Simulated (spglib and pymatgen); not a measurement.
Here is the system:

```yaml
crystal:
  lattice:
    - [3.40520, 0.00000, 0.00000]
    - [0.00000, 3.40520, 0.00000]
    - [0.00000, 0.00000, 4.86714]
  atoms:
    - { symbol: Na, position: [0.50000, 0.50000, 0.50000] }
    - { symbol: Bi, position: [0.00000, 0.00000, 0.00000] }
```

Problem. What is the symmetry of this crystal? Give space group, standard cell and sites.

Solution. Tetragonal, point group 4/mmm, Pearson symbol tP2; the primitive cell holds 2 atoms. Sites, in one of the equivalent choices of origin:

Space group P4/mmm (No. 123); a = 3.4052 Å, b = 3.4052 Å, c = 4.8671 Å, α = 90.00°, β = 90.00°, γ = 90.00°

```json
[
 {"atom": "Na", "site": "1d", "symmetry": "4/mmm", "x": "0.5000", "y": "0.5000", "z": "0.5000"},
 {"atom": "Bi", "site": "1a", "symmetry": "4/mmm", "x": "0.0000", "y": "0.0000", "z": "0.0000"}
]
```

The structure is the DFT-relaxed one (GGA, GGA+U or r2SCAN) of Materials Project entry mp-22924. By spglib and pymatgen, symprec 0.01 Å.
